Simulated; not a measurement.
Nd$_{2}$HgS$_{4}$ (spinel, space group No. 227), r²SCAN (plane waves, PAW). The conduction-band minimum lies at Γ, with 1 equivalent valley. Second derivatives d²E/dk² of the lowest band at one valley (eV·Å²), along Cartesian directions:

```json
[
 {"direction": "[100]", "d²E/dk²": "44.19"},
 {"direction": "[010]", "d²E/dk²": "44.19"},
 {"direction": "[001]", "d²E/dk²": "44.19"},
 {"direction": "[110]", "d²E/dk²": "44.18"},
 {"direction": "[101]", "d²E/dk²": "44.18"},
 {"direction": "[011]", "d²E/dk²": "44.18"}
]
```

**Question.** Find the principal effective masses, the density-of-states mass and the conductivity mass.

**Answer.** Off-diagonal terms follow from H_xy = H[110] − (H_xx + H_yy)/2, and m*/mₑ = 7.620 eV·Å² over each eigenvalue: 0.17, 0.17, 0.17. One valley's DOS mass (m₁m₂m₃)^(1/3) = 0.17, conductivity mass 3/(Σ 1/mᵢ) = 0.17 mₑ.

**Question.** What effective density of states Nc follows at 300 K for parabolic valleys?

**Answer.** Nc = 2.509e19 × 1 × (0.17)^(3/2) / 2 (one spin channel) ≈ 8.8e17 cm⁻³.

Space group Fd-3m (spinel). The start of the workflow was typed in or built on a structure type; neither database checked (COD, Materials Project) lists it. Whether it is the stable phase at ambient conditions was not checked. The cell was relaxed with r²SCAN under the symmetry of its start; whether a distortion lowers the energy is not shown. Spin order of the final state: ferromagnetic, chosen from 2 collinear starts compared on coarse meshes (ties went to the first, and starts can fall back to one state), not a proven ground state. The 4f shell is in the valence, and the state reached may lie above the lowest one. Other orbital occupations within this spin state were not tried. No Hubbard U is applied. Spin–orbit coupling is left out wherever it is not named.

Potentials: the later of the program's two PAW sets.

Edges and masses are those of Kohn–Sham bands, whose gap is no quasiparticle gap.
